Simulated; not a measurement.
TaN (rock salt), relaxed with r²SCAN (plane waves, PAW): a = b = c = 4.396 Å, α = β = γ = 90.00°.

| Quantity | Value |
|---|---|
| ΔH_f (eV/atom) | -0.96 |
| B₀ by P(V) fit (GPa) | 352 |

The same phase is relaxed and computed with PBE in the same code. What are the cell and these values now?

a = b = c = 4.416 Å, α = β = γ = 90.00°.

* **ΔH_f (eV/atom)**: -0.82
* **B₀ by P(V) fit (GPa)**: 330

Not the usual ambient phase: TaN, rock salt. All cells were relaxed under the symmetry of their starts (and spin orders); stability against distortions was not tested throughout. Named crystals with no word on spin ran without spin polarisation. Scalar-relativistic: spin–orbit coupling is off unless named, which matters more the heavier the elements.

Potentials: the earlier of the program's two PAW sets. The files were generated under PBE; for other functionals the program regenerates the frozen cores, and for LDA and PBEsol the local potential too.

The program is a plane-wave DFT code.

Formation energies count from the lowest solids of the elements computed at the same level, not from gases.
